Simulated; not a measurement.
### Question
Each is relaxed and computed with an electronic-structure code at the PBE level (PAW). Which alone has a direct gap?
A) SiC, P6_422 (Si on 3c, C on 3d)
B) SiGeC2, P-4m2 (Ge on 1c, Si on 1a, C on 2g)
C) SiGe, I-4m2 (Pearson symbol tI20; a superlattice of five Si layers and five Ge layers alternating along c)
D) GeS2, R-3m (Ge on 3a, S on 6c)

### Answer
C, SiGe, I-4m2 (Pearson symbol tI20). SiGe: gap 0.33 eV (direct); SiGeC2: gap 1.50 eV (indirect); GeS2: gap 0.67 eV (indirect); SiC: gap 0.87 eV (indirect). Constructed cells (a structure type filled with these elements, in neither database checked): GeS2, R-3m (Ge on 3a, S on 6c). Typed or built starts, not in the databases checked: SiGe, I-4m2 (Pearson symbol tI20); SiGeC2, P-4m2 (Ge on 1c, Si on 1a, C on 2g); SiC, P6_422 (Si on 3c, C on 3d). Not the usual ambient phase: SiC, P6_422 (Si on 3c, C on 3d). Weakly bound layers, chains or molecules computed without a dispersion correction, so cells and soft constants are ill determined: GeS2, R-3m (Ge on 3a, S on 6c). All cells were relaxed under the symmetry of their starts (and spin orders); stability against distortions was not tested throughout. Scalar-relativistic: spin–orbit coupling is off unless named, which matters more the heavier the elements.

Potentials: the later of the program's two PAW sets.
